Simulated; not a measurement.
## Computed properties of BeS

BeS:
```
CELL_PARAMETERS angstrom
      2.94168     0.00000     0.00000
      0.00000     2.94168     0.00000
      0.00000     0.00000     2.94168
ATOMIC_POSITIONS crystal
  Be 0.00000 0.00000 0.00000
  S  0.50000 0.50000 0.50000
```

Space group Pm-3m (No. 221), CsCl type; conventional cell a = 2.942 Å, b = 2.942 Å, c = 2.942 Å, α = 90.00°, β = 90.00°, γ = 90.00°.

Method: plane-wave PAW r²SCAN. The cell and atoms are relaxed at this level. Other levels are named where they apply.

Cell and energy:

```yaml
volume_per_atom: 12.73 Å³
density: 2.68 g/cm³
Formation energy from the elements (no fitted shifts): 0.49 eV/atom
```

Electronic structure:

```yaml
electronic_character: metallic (no gap)
Density of states at the Fermi level: 0.45 states/eV per atom (mean over ±0.08 eV)
```

Mechanics:

```yaml
Bulk modulus (Birch–Murnaghan fit): 82.7 GPa
Pressure derivative B′: 3.8
Elastic constants (relaxed ions, GPa): C11 = 115, C12 = 65.8, C44 = -48.9
mechanical_stability: unstable (C has a negative eigenvalue)
```

Phonons:

```yaml
zone_centre_stability: unstable, softest mode 361i cm⁻¹
dynamical_stability_on_the_path: unstable, down to 598i cm⁻¹
```

Charges:

```yaml
bader_charges: Be +1.58, S -1.58 e
```

The cell is a constructed one: a structure type filled with these elements; neither database checked (COD, Materials Project) lists it. COD files the formula under space group No. 216, the zinc-blende type. This CsCl-type cell is hypothetical and not the ambient phase: at this level it lies above the elements in energy and is mechanically and dynamically unstable. The r²SCAN relaxation kept the symmetry of its start. As this level gives no gap, shear constants depend on the k-mesh and smearing (Fermi–Dirac, 0.1 eV here). As this level gives no gap, phonon frequencies hold no LO–TO term and depend on the k-mesh and smearing (Fermi–Dirac, 0.1 eV here). The references are the lowest solids computed at this level, not always the standard phases.

Potentials: the later of the program's two PAW sets.
